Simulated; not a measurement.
Given:

Ga₂PN:
```cif
data_Ga2NP
_chemical_formula_sum 'Ga2 P1 N1'
_space_group_name_H-M_alt 'P3m1'
_space_group_IT_number 156
_space_group_name_Hall 'P 3 -2"'
_cell_length_a 3.51481
_cell_length_b 3.51481
_cell_length_c 5.83411
_cell_angle_alpha 90.000
_cell_angle_beta 90.000
_cell_angle_gamma 120.000
loop_
_atom_site_label
_atom_site_type_symbol
_atom_site_symmetry_multiplicity
_atom_site_Wyckoff_symbol
_atom_site_fract_x
_atom_site_fract_y
_atom_site_fract_z
_atom_site_occupancy
Ga1 Ga 1 a 0.00000 0.00000 0.46774 1
Ga2 Ga 1 c 0.66667 0.33333 0.03790 1
P1 P 1 a 0.00000 0.00000 0.87092 1
N1 N 1 c 0.66667 0.33333 0.37344 1
```

This is the r²SCAN-relaxed structure.

**Question.** All from the unnamed program at the r²SCAN level (PAW), unless another level is named. Estimate the electronic character.

**Answer.** metallic (no gap).

**Question.** Predict the formation energy from the elements (no fitted shifts).

**Answer.** -0.28 eV/atom.

**Question.** Give the density of states at the Fermi level.

**Answer.** 0.06 states/eV per atom (mean over ±0.08 eV).

The start of the workflow was typed in or built on a structure type; neither database checked (COD, Materials Project) lists it. Whether it is the stable phase at ambient conditions was not checked. The cell was relaxed with r²SCAN under the symmetry of its start; its stability against distortions is not shown here. The references are the lowest solids computed at this level, not always the standard phases (solids in place of the gases). Scalar-relativistic: spin–orbit coupling is off unless named, which matters more the heavier the elements.

Potentials: the earlier of the program's two PAW sets. The files were generated under PBE; for other functionals the program regenerates the frozen cores, and for LDA and PBEsol the local potential too.
